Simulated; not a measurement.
**How far is PAW off for SrTl?**

```xyz
2
Lattice="4.0320 0.0000 0.0000 0.0000 4.0320 0.0000 0.0000 0.0000 4.0320" Properties=species:S:1:pos:R:3 pbc="T T T"
Sr    0.0693    0.0693    0.0693
Tl    2.0160    2.0160    2.0160
```

Atoms are numbered in the order listed.

The cell comes from COD entry 1540774, which wasn't checked; take it as a given geometry. It is an old determination, and later ones may differ. The listed cell was then made from it by scaling, straining or moving an atom.

No spin–orbit coupling, which matters for the heavy atoms here.

Levels of theory: DFT, PBE, PAW with the program's default frozen-core files, scalar-relativistic; DFT, PBE, all-electron PAW with datasets made for the crystal, scalar-relativistic; DFT, PBE, all-electron LAPW, scalar-relativistic.

For PAW: a Γ-centred 9×9×9 k mesh, Fermi–Dirac smearing of 0.05 eV, cutoff 420 eV, no spin polarisation. The crystal-made all-electron datasets (AE datasets) take a cutoff of 240 eV at this cell. LAPW targets a basis error of 0.25 meV/atom. The runs share mesh, smearing and spin set-up. Plane-wave (PAW) pressures include the program's estimate of the Pulay term.

Stress and pressure are positive in compression.

The change that made this cell: atom 1 (Sr) moved by (0.0693, 0.0693, 0.0693) Å.

No spin–orbit coupling: at heavy atoms the gradients can be off by tens of per cent for that reason.

In a metal, gradients converge slowly with the k mesh: the values move by tens of per cent from one mesh to another, at times in sign, so only the comparison on one mesh counts.

```json
{"quantity": "pressure (GPa)", "PAW": "1.89", "AE datasets": "1.89", "LAPW": "1.89"}
{"quantity": "stress yz (GPa)", "PAW": "0.08", "AE datasets": "0.08", "LAPW": "0.08"}
{"quantity": "stress xz (GPa)", "PAW": "0.08", "AE datasets": "0.08", "LAPW": "0.08"}
{"quantity": "stress xy (GPa)", "PAW": "0.08", "AE datasets": "0.08", "LAPW": "0.08"}
{"quantity": "force on Sr1, x (eV/Å)", "PAW": "-0.142", "AE datasets": "-0.142", "LAPW": "-0.142"}
{"quantity": "force on Tl2, x (eV/Å)", "PAW": "0.142", "AE datasets": "0.142", "LAPW": "0.142"}
{"quantity": "field gradient Vzz at Tl2 (10²¹ V/m²)", "PAW": "0.55", "AE datasets": "0.57", "LAPW": "–"}
```

PAW's pressure differs from the LAPW value by about 0.01 GPa or less.

Time and hardware: 3 timed runs behind this (inputs of 2 atoms) needed 8.8 to 48 s of wall time each, on one thread (processor not recorded). The program was a development build.
